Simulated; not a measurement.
PbI2:
```cif
data_I2Pb
_chemical_formula_sum 'Pb1 I2'
_space_group_name_H-M_alt 'P-3m1'
_space_group_IT_number 164
_space_group_name_Hall '-P 3 2"'
_cell_length_a 4.59404
_cell_length_b 4.59404
_cell_length_c 7.12778
_cell_angle_alpha 90.000
_cell_angle_beta 90.000
_cell_angle_gamma 120.000
loop_
_atom_site_label
_atom_site_type_symbol
_atom_site_symmetry_multiplicity
_atom_site_Wyckoff_symbol
_atom_site_fract_x
_atom_site_fract_y
_atom_site_fract_z
_atom_site_occupancy
Pb1 Pb 1 a 0.00000 0.00000 0.00000 1
I1 I 2 d 0.33333 0.66667 0.26242 1
```

Relaxed with r²SCAN+D4.

**Question.** Tabulate the valence density and the electron localisation function along the shortest Pb–I contact (3.25 Å), plane-wave PAW r²SCAN+D4.

**Answer.** 

```csv
distance from Pb (Å),density (e/Å³),ELF
0.32,7.06,0.02
0.49,4.71,0.11
0.65,2.80,0.30
0.81,1.47,0.43
0.97,0.74,0.42
1.14,0.40,0.33
1.30,0.25,0.24
1.46,0.19,0.23
1.62,0.20,0.35
1.79,0.25,0.58
1.95,0.34,0.72
2.11,0.51,0.71
2.27,0.76,0.65
2.43,1.11,0.59
2.60,2.75,0.48
2.76,7.48,0.29
2.92,13.42,0.17
```

The density is the valence pseudo-density with augmentation charge, so density and ELF within about 1 Å of a nucleus are not all-electron values.

The cell was relaxed with r²SCAN+D4 under the symmetry of its start; of distortions, only those at the zone centre were tested. Scalar-relativistic: spin–orbit coupling is off unless named, which matters more the heavier the elements.

Potentials: the later of the program's two PAW sets.
